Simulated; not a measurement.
The relaxed structure here is a generated cell of Pt: the first start was made by a random draw of sites in a space group, and the end was not matched to a known phase here, so it may be hypothetical. Known forms of Pt include space group No. 225.

One stationary structure of Pt. Calculation: PBE (plane waves to 420 eV, PAW, scalar-relativistic).

```
CELL_PARAMETERS angstrom
     -1.69955     1.69955     1.36895
      1.69955    -1.69955     1.36895
      1.69955     1.69955    -1.36895
ATOMIC_POSITIONS crystal
  Pt 0.00000 0.00000 0.00000
```

### Question
Find the space group and the Wyckoff positions (tolerance 0.01 Å).

### Answer
Space group I4/mmm (No. 139); a = b = 3.3991 Å, c = 2.7379 Å, α = β = γ = 90.00°

```json
[
 {"atom": "Pt", "site": "2a", "symmetry": "4/mmm", "x": "0.0000", "y": "0.0000", "z": "0.0000"}
]
```

This is the AFLOW prototype A_tI2_139_a (A_a).

### Question
Give the shortest distances between elements (the closest pairs, up to four, under 3.6 Å).

### Answer
Pt–Pt 2.74 Å.

| Quantity | Result |
|---|---|
| Volume per atom | 15.82 Å³ |
| Density | 20.48 g/cm³ |
| Band gap | no gap (metallic) |
| Density of states at the Fermi level | about 1.1 states/eV/atom (0.05 eV Fermi–Dirac broadening, 22×22×22 k-mesh) |

No spin polarisation in the result.

It was reached from a disturbed copy of a I-43m (No. 217) cell, against which it lies -0.19 eV/atom.
